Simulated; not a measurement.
TiPbO$_{3}$:
Space group P4mm (No. 99); a = 3.855 Å, b = 3.855 Å, c = 4.054 Å, α = 90.00°, β = 90.00°, γ = 90.00°

```
atom  site  symmetry       x       y       z
----  ----  --------  ------  ------  ------
Ti      1b       4mm  0.5000  0.5000  0.5724
Pb      1a       4mm  0.0000  0.0000  0.1063
O       2c      2mm.  0.0000  0.5000  0.5001
O       1b       4mm  0.5000  0.5000  0.0112
```

Relaxed at zero pressure with the unnamed program at the LDA level (PAW).

Task: The volume is lowered by 9 % and shape and atoms relax at that volume. What pressure results, and how do the axes share the change?

Result: 16.6 GPa; a -1.7 %, b -1.7 %, c -5.8 %; the energy rises by 47 meV/atom.

Task: Give the new structure.

Result: 
Space group P4mm (No. 99); a = 3.789 Å, b = 3.789 Å, c = 3.819 Å, α = 90.00°, β = 90.00°, γ = 90.00°

```
atom  site  symmetry       x       y       z
----  ----  --------  ------  ------  ------
Ti      1b       4mm  0.5000  0.5000  0.5553
Pb      1a       4mm  0.0000  0.0000  0.0649
O       2c      2mm.  0.0000  0.5000  0.5186
O       1b       4mm  0.5000  0.5000  0.0328
```

The phase is kept; no other phase was compared at this pressure.

Symmetry was held in the LDA relaxation; phonons on a q-mesh show no instability. No spin polarisation was allowed. Spin–orbit coupling is left out wherever it is not named.

Potentials: the earlier of the program's two PAW sets. The files were generated under PBE; for other functionals the program regenerates the frozen cores, and for LDA and PBEsol the local potential too.
